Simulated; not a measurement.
Se (simple cubic, Pm-3m) at seven volumes, LDA in a plane-wave PAW code, scaled uniformly. One row is withheld.

```
V (Å³/atom)  P (GPa)
-----------  -------
19.286          9.97
19.922          6.10
20.558          2.80
21.194          0.00
21.829         -2.37
22.465             ?
23.101         -6.11
```

Question: Fit the shown pressures and predict the withheld one.

Answer: Third-order Birch–Murnaghan: P = (3/2)B₀(x^(7/2) − x^(5/2))[1 + (3/4)(B′ − 4)(x − 1)] with x = (V₀/V)^(2/3). Least squares on the six rows gives V₀ = 21.195 Å³/atom, B₀ = 85.77 GPa, B′ = 4.41. At V = 22.465, x = 0.9619 and P = -4.39 GPa. The run itself gave -4.39 GPa.

The workflow started from a Materials Project entry (that database holds measured and hypothetical structures alike); the Crystallography Open Database copy checked does not list it. It is not the phase usual at ambient conditions (space group No. 152). The LDA relaxation kept the symmetry of its start; its stability against distortions is not shown here.

Potentials: the earlier of the program's two PAW sets. The files were generated under PBE; for other functionals the program regenerates the frozen cores, and for LDA and PBEsol the local potential too.
